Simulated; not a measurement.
With PBE in a plane-wave PAW code, Si in the cubic phase (Ia-3; Si on 16c) relaxes to a = 6.660 Å. Si has 4 nearest neighbours from 2.34 Å (tetrahedral).

Electronic character: metallic (no gap).

An equation-of-state fit gives a bulk modulus of 841 kbar.

The workflow started from an entry of the Crystallography Open Database (COD), which files this formula under 3 space groups. It is not the phase usual at ambient conditions (space group No. 227). The cell was relaxed with PBE under the symmetry of its start; whether a distortion lowers the energy is not shown.

Potentials: the later of the program's two PAW sets.
